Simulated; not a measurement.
CaCd2Sb2:
```xyz
5
Lattice="4.6814 0.0000 0.0000 -2.3407 4.0542 0.0000 0.0000 0.0000 7.6256" Properties=species:S:1:pos:R:3 pbc="T T T"
Ca     0.0000     0.0000     0.0000
Cd     0.0000     2.7028     4.8045
Cd     2.3407     1.3514     2.8211
Sb     0.0000     2.7028     1.8158
Sb     2.3407     1.3514     5.8098
```

Relaxed with r²SCAN. Special points in fractions of this cell's reciprocal vectors: Γ (0.000, 0.000, 0.000); M (0.500, 0.000, 0.000); K (0.333, 0.333, 0.000); A (0.000, 0.000, 0.500); L (0.500, 0.000, 0.500); H (0.333, 0.333, 0.500).

Question: List the band energies nearest the valence-band maximum at these points for r²SCAN with spin–orbit coupling (plane waves, PAW).

Answer: In eV from the valence-band maximum; about four levels below and three above (degenerate sets whole), none deeper than 8.9 eV; points with the same levels are listed once.

| k | below | above |
|---|---|---|
| Γ | -0.18 -0.18 0.00 0.00 | 0.45 0.45 0.98 0.98 |
| M | -2.43 -2.43 -1.50 -1.50 | 0.47 0.47 2.07 2.07 |
| K | -2.74 -2.74 -2.28 -2.28 | 1.74 1.74 2.26 2.26 |
| A | -0.96 -0.96 -0.69 -0.69 | 0.39 0.39 1.54 1.54 |
| L | -1.69 -1.69 -1.31 -1.31 | 1.11 1.11 1.27 1.27 |
| H | -1.87 -1.87 -1.77 -1.77 | 1.45 1.45 1.46 1.46 |

Space group P-3m1. The first step of the workflow began from a Materials Project structure, measured or hypothetical; the Crystallography Open Database files this formula in space group No. 164, but the cells were not matched. Whether it is the stable phase at ambient conditions was not checked. The cell was relaxed with r²SCAN under the symmetry of its start; whether a distortion lowers the energy is not shown.

Potentials: the later of the program's two PAW sets.
